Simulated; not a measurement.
BaF₂: from a starting cell to a relaxed one

The start is a database structure of BaF2 (Materials Project). Cell shape, volume and atoms are optimised at zero target pressure with PBE (plane waves to 420 eV, PAW, scalar-relativistic). The first steps use a coarse 7×7×7 k-mesh.

Starting cell:
```yaml
crystal:
  lattice:
    - [0.00000, 3.11287, 3.11287]
    - [3.11287, 0.00000, 3.11287]
    - [3.11287, 3.11287, 0.00000]
  atoms:
    - { symbol: Ba, position: [0.00000, 0.00000, 0.00000] }
    - { symbol: F, position: [0.25000, 0.25000, 0.25000] }
    - { symbol: F, position: [0.75000, 0.75000, 0.75000] }
```

```yaml
outcome: The space group stays Fm-3m (No. 225) (the run could not lower it); the end is fluorite type, with 3 atoms in the primitive cell
energy_released: under 1 meV/atom
volume_change: +1.0 %, from 20.11 to 20.31 Å³/atom
Shortest distances (start → end): "The closest pairs of elements (up to four, under 3.6 Å), start → end: Ba–F 2.70 → 2.70 Å; F–F 3.11 → 3.12 Å"
optimiser_moves: 3
```

Final values are on a 9×9×9 k-mesh of the relaxed cell. No spin polarisation in the result.

The run could not lose the symmetry of its start; a randomly shaken copy of 3 atoms returns to this structure.

All atoms sit on sites fixed by symmetry, so only the cell could relax.
